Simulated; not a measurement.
A starting guess for SnC:

```xyz
4
Lattice="4.3323 0.0000 0.0000 -2.1662 3.7519 0.0000 0.0000 0.0000 6.0382" Properties=species:S:1:pos:R:3 pbc="T T T"
Sn     0.0000     0.0000     0.0000
Sn     0.0000     0.0000     3.0191
C      0.0000     2.5013     1.5095
C      2.1662     1.2506     4.5286
```

Problem. What pressure does PBE+D3(BJ) in a plane-wave PAW code find here?

Solution. -13.2 GPa.

Problem. Cell and atoms are relaxed under the start's symmetry. What changes?

Solution. The volume shrinks by 43.3 % and the energy changes by -1052 meV/atom; space group P6_3/mmc. Structure at the end of this first relaxation, on a coarse k-mesh:
```xyz
4
Lattice="3.3323 0.0000 0.0000 -1.6662 2.8859 0.0000 0.0000 0.0000 5.7903" Properties=species:S:1:pos:R:3 pbc="T T T"
Sn     0.0000     0.0000     0.0000
Sn     0.0000     0.0000     2.8951
C      0.0000     1.9239     1.4476
C      1.6662     0.9620     4.3427
```

The cell is a constructed one: a structure type filled with these elements; neither database checked (COD, Materials Project) lists it. Its standing as an ambient phase is unchecked. The PBE+D3(BJ) relaxation kept the symmetry of its start; whether a distortion lowers the energy is not shown. Spin–orbit coupling is left out wherever it is not named.

Potentials: the earlier of the program's two PAW sets.
